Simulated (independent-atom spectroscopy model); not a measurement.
## X-ray reflectivity of ZrO₂ / Al₂O₃

Model calculation of the specular X-ray reflectivity by Parratt recursion with Névot-Croce roughness and Henke factors; no beam divergence or background; θ is the grazing angle of incidence, not 2θ. Photon energy 8047.8 eV; layers from the top.

```tsv
layer	density (g/cm³)	thickness (nm)	roughness of its top (nm)
ZrO₂	5.59	5.01	0.56
Al₂O₃	3.95	substrate	0.42
```

```
θ (°)  log₁₀ R
  0.1    -0.01
 0.15    -0.02
  0.2    -0.03
 0.25    -0.04
  0.3    -0.42
 0.35    -0.85
  0.4    -1.13
 0.45    -1.36
  0.5    -1.58
 0.55    -1.79
  0.6    -2.00
 0.65    -2.22
  0.7    -2.44
 0.75    -2.67
  0.8    -2.90
 0.85    -3.14
  0.9    -3.35
 0.95    -3.51
    1    -3.61
 1.05    -3.65
  1.1    -3.67
 1.15    -3.69
  1.2    -3.72
 1.25    -3.76
  1.3    -3.82
 1.35    -3.90
  1.4    -4.00
 1.45    -4.12
  1.5    -4.26
 1.55    -4.43
  1.6    -4.61
 1.65    -4.82
  1.7    -5.04
 1.75    -5.25
  1.8    -5.42
 1.85    -5.49
  1.9    -5.49
 1.95    -5.45
    2    -5.42
 2.05    -5.40
  2.1    -5.42
 2.15    -5.45
  2.2    -5.51
 2.25    -5.60
  2.3    -5.71
 2.35    -5.84
  2.4    -6.01
 2.45    -6.20
  2.5    -6.45
 2.55    -6.74
```

The reflectivity stays below one half from 0.3° on. Away from its ends the grid shows 1 minimum deeper than 0.02 in log₁₀ R, and log₁₀ R is -6.7 at 2.55°.
